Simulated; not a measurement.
# Cs₂PtC₂: a bulk modulus from differences

The cell was found from a proposed guess, not taken from experiment.

All numbers below come from an electronic-structure code, DFT PBE, scalar-relativistic, plane waves, PAW. Plane waves to 420 eV, a 6×6×6 mesh through Γ for the 5-atom cell and 0.02 eV Gaussian smearing; no spin polarisation.

```xyz
5
Lattice="5.7511 0.0000 0.0000 -2.8756 4.9806 0.0000 0.0000 0.0000 5.2467" Properties=species:S:1:pos:R:3 pbc="T T T"
Cs    0.0000    3.3204    1.4219
Cs    2.8756    1.6602    3.8248
Pt    0.0000    0.0000    0.0000
C     0.0000    0.0000    1.9861
C     0.0000    0.0000    3.2606
```

The cell was set to several volumes, with shape and atoms relaxed at each where symmetry leaves them free. Pressure is positive in compression, and energies count from the lowest row.

```tsv
row	V (Å³/atom)	P (GPa)	ΔE (meV/atom)	gap on mesh (eV)
1	26.451	4.03	40.1	1.23
2	27.352	?	?	?
3	28.254	1.66	8.8	1.24
4	29.156	0.77	2.1	1.23
5	30.057	0.00	0.0	1.23
6	30.959	-0.63	1.8	1.23
7	31.861	-1.16	6.9	1.20
8	33.063	-1.73	17.9	1.14
```

Question: Find B = −V·ΔP/ΔV from rows 4 and 6 and from rows 1 and 3, and from the two its slope B′ and its value B0 at zero pressure.

Answer: Rows 4 and 6 give −(29.156 + 30.959)/2 × (-0.63 − (0.77))/(30.959 − 29.156) = 23.3 GPa at a mean pressure of 0.07 GPa. Rows 1 and 3 give −(26.451 + 28.254)/2 × (1.66 − (4.03))/(28.254 − 26.451) = 36.0 GPa at a mean pressure of 2.85 GPa. So B′ = (36.0 − 23.3)/(2.85 − (0.07)) = 4.57 and B0 = 23.3 − 4.57 × (0.07) = 23.0 GPa. A third-order Birch–Murnaghan fit to all the energies gives B0 = 23.0 GPa and B′ = 4.9.

Question: Estimate the pressure and energy of row 2.

Answer: From row 5, V0 = 30.057 × (1 + (0.00)/23.0) = 30.057 Å³/atom. Murnaghan's form P = (B0/B′)·[(V0/V)^B′ − 1] gives (23.0/4.57) × [(30.057/27.352)^4.57 − 1] = 2.71 GPa; the computed pressure is 2.74 GPa, so the estimate is off by -0.03 GPa. The work of compression from row 3, with the mean of the two pressures, gives ΔE = 8.8 + (2.71 + 1.66)/2 × (28.254 − 27.352)/160.2 × 1000 = 21.1 meV/atom (1 eV/Å³ = 160.2 GPa); the computed value is 21.1 meV/atom.

Question: Fit the gap against pressure through the other rows and estimate it at the computed pressure of row 2.

Answer: Over the 7 rows the mean pressure is 0.4200 GPa and the mean gap is 1.214 eV. The sums of products of deviations are S_xx = 23.09 and S_xy = 0.2533, so the slope is 0.2533/23.09 = 0.01097 (r = 0.61, rms misfit 0.03 eV). At 2.74 GPa the line gives 1.214 + (0.01097) × (2.74 − 0.4200) = 1.24 eV. The computed value is 1.23 eV, so the line is off by +0.01 eV, less than the largest miss among the fitted rows (0.05 eV). The rows follow a line poorly: the gap bends, or the lowest transition changes along the series.

Spin–orbit coupling, which can matter for Pt, is left out. Kohn–Sham gaps at this level usually fall short of measured ones. All volumes keep the k mesh of the relaxed cell. A later test with randomly moved atoms came back to the same energy, though modes that don't fit the test's cell weren't probed.

Wall times with 5 atoms in the input, where recorded: PBE cell relaxation (2 runs), 17 to 56 s each; PBE fixed-volume relaxation (7 runs), 51 to 58 s each. They ran on one thread of Intel Xeon Platinum 8259CL (Skylake/Cascade Lake). Launch command: `dft run input.yaml --threads 1 --pin off --max-ram 2560MiB --backend cpu --events-out ev --progress --plain --runs-dir out`. The times give a sense of scale, and aren't a controlled comparison. The hosts were shared, so the times are rough. The program was a development build.
